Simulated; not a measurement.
## How far is this ScAl2 from the hull?

These are results of an electronic-structure code, DFT PBE, scalar-relativistic, plane waves, PAW, not measurements. Settings: cutoff 420 eV, Γ-centred meshes spaced at most about 0.3 Å⁻¹, and about 0.25 Å⁻¹ or finer for metals (2π included), Gaussian smearing. No spin polarisation.

The zero of energy is the elements' standard structures at the same level; no fitted shifts are applied.

Temperature and zero-point effects are left out.

The competitors are the elements and 5 reference phases of this chemical system (from databases or known types: Sc2Al, Sc3Al, ScAl, ScAl2, ScAl3), relaxed at the same level; other known phases may be missing.

The candidate was reached from: a relaxed cell, shaken at random and relaxed again.

```
Sc Al
1.0
     1.56773    0.90513    6.81164
    -1.56773    0.90513    6.81164
     0.00000   -1.81025    6.81164
Sc Al
1 2
Direct
  0.00000 0.00000 0.00000
  0.78141 0.78141 0.78141
  0.21859 0.21859 0.21859
```

Question: Where does it stand against these competitors?

Answer: Not the lowest form: another structure of the same formula lies lower. Its formation energy is -0.183 eV/atom. The lowest competing phase at this composition is this:

```
phase      space group             source  share of atoms  ΔE_f (eV/atom)
ScAl2  Fd-3m (No. 227)  Materials Project          1.0000          -0.483
```

The candidate lies 0.30 eV/atom above this phase. The candidate matches no cell in the subsets of the Crystallography Open Database and the Materials Project at hand. A phase this far over the hull is unlikely to be made.
